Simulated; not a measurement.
Contact densities of CdAg against volume

```
Cd Ag
1.0
     3.35272    0.00000    0.00000
     0.00000    3.35272    0.00000
     0.00000    0.00000    3.35272
Cd Ag
1 1
Direct
  0.50000 0.50000 0.50000
  0.00000 0.00000 0.00000
```

Atoms are numbered in the order listed.

The cell is the one relaxed in the Materials Project (mp-2642), not relaxed further here; entries there can be hypothetical.

Computed with an electronic-structure code, DFT, r2SCAN, all-electron PAW with datasets made for the crystal, scalar-relativistic.

Sampling and basis: a Γ-centred 11×11×11 k mesh, Fermi–Dirac smearing of 0.05 eV, cutoff 260 eV (chosen by the program for this cell), no spin polarisation.

The contact density is the mean electron density over the nuclear volume; its changes follow the s electrons' response to bonding and compression. Changes below are taken from the unscaled cell, where it is 1.0342e+06 e/Å³ at Cd1, 946858 e/Å³ at Ag2.

The datasets are made afresh for each cell, so very small changes are uncertain.

Question: Does compression raise or lower the contact density at Ag2?

Answer: It raises it, by 7.53 e/Å³ over the whole range.

Question: Tabulate the changes with volume.

Answer: 
```
V/V(cell)  P (GPa)  Δρ(0) Cd1 (e/Å³)  Δρ(0) Ag2 (e/Å³)
   0.9405      5.4              1.09              3.98
   1.0000     -0.6              0.00              0.00
   1.0600     -4.7             -0.11             -3.55
```

Timing: 3 timed runs behind this (inputs of 2 atoms) took 18 to 27 s of wall time each, on one thread of Arm Neoverse V1. Launch command: `dft run input.yaml --threads 1 --pin off --max-ram 2048MiB --backend cpu --events-out ev --progress --plain --runs-dir out`. The hosts were shared, so the times are rough. The program was a development build.
